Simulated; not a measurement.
## Property card for MgGa2O4

MgGa2O4:
```cif
data_Ga4Mg2O8
_chemical_formula_sum 'Ga4 Mg2 O8'
_space_group_name_H-M_alt 'P 1'
_space_group_IT_number 1
_cell_length_a 5.89700
_cell_length_b 5.89700
_cell_length_c 5.89700
_cell_angle_alpha 60.000
_cell_angle_beta 60.000
_cell_angle_gamma 60.000
loop_
_space_group_symop_operation_xyz
  'x, y, z'
loop_
_atom_site_label
_atom_site_type_symbol
_atom_site_fract_x
_atom_site_fract_y
_atom_site_fract_z
_atom_site_occupancy
Ga1 Ga 0.62500 0.62500 0.62500 1
Ga2 Ga 0.12500 0.62500 0.62500 1
Ga3 Ga 0.62500 0.12500 0.62500 1
Ga4 Ga 0.62500 0.62500 0.12500 1
Mg1 Mg 0.25000 0.25000 0.25000 1
Mg2 Mg 0.00000 0.00000 0.00000 1
O1 O 0.86371 0.86371 0.86371 1
O2 O 0.40887 0.86371 0.86371 1
O3 O 0.86371 0.40887 0.86371 1
O4 O 0.86371 0.86371 0.40887 1
O5 O 0.38629 0.38629 0.38629 1
O6 O 0.84113 0.38629 0.38629 1
O7 O 0.38629 0.84113 0.38629 1
O8 O 0.38629 0.38629 0.84113 1
```

Space group Fd-3m (No. 227), spinel; conventional cell a = 8.340 Å, b = 8.340 Å, c = 8.340 Å, α = 90.00°, β = 90.00°, γ = 90.00°.

Method: r²SCAN (plane waves, PAW). Structure relaxed to zero pressure with the same functional. Other levels are named where they apply.

**Cell and energy**

Volume per atom: 10.36 Å³
Density: 5.22 g/cm³
Formation energy from the elements (no fitted shifts): -2.35 eV/atom

**Electronic structure**

- Band gap = 4.10 eV (direct)
- Valence-band maximum = at Γ
- Conduction-band minimum = at Γ
- Electron effective mass = 0.30 mₑ (isotropic)
- Electron effective mass with spin–orbit coupling = 0.30 mₑ (isotropic)
- Hole effective mass, band 1 of 3 at the edge = 10 along [100], 2.8 along [110], 2.2 along [111] (mₑ)
- Hole effective mass, band 2 of 3 at the edge = 0.99 along [100], 1.4 along [110], 1.2 along [111] (mₑ)
- Hole effective mass, band 3 of 3 at the edge = 0.99 along [100], 1.00 along [110], 1.2 along [111] (mₑ)
- Hole effective mass with spin–orbit coupling, band 1 of 2 at the edge = 2.5 along [100], 1.9 along [110], 1.7 along [111] (mₑ)
- Hole effective mass with spin–orbit coupling, band 2 of 2 at the edge = 1.0 along [100], 1.1 along [110], 1.2 along [111] (mₑ)
- HSE06 gap on the r²SCAN cell = 5.14 eV
- Gap with spin–orbit coupling = 4.10 eV

**Mechanics**

* **Bulk modulus (Birch–Murnaghan fit)**: 186 GPa
* **Pressure derivative B′**: 4.3
* **Elastic constants (relaxed ions, GPa)**: C11 = 253, C12 = 152, C44 = 122
* **Mechanical stability**: stable (all eigenvalues of C positive)
* **Hill bulk and shear moduli**: 186 and 85.4 GPa
* **Young's modulus**: 222 GPa
* **Poisson's ratio**: 0.30
* **Debye temperature from the elastic constants**: 617 K

**Dielectric response**

Electronic dielectric constant ε∞ (DFPT): 3.43
Static dielectric constant ε0 (ions relaxed, cell fixed): 9.60
Born charges (a third of the trace): Ga +2.98, Mg +2.12, O -2.02 e

**Phonons**

* **Highest zone-centre frequency (without LO–TO term)**: 703 cm^-1
* **Zone-centre stability**: no imaginary mode at Γ

**Charges**

Bader charges: Ga +1.99, Mg +1.75, O -1.43 e

Symmetry was held in the r²SCAN relaxation. The references are the lowest solids computed at this level, not always the standard phases (solids in place of the gases). Spin–orbit coupling is left out wherever it is not named.

Potentials: the later of the program's two PAW sets.
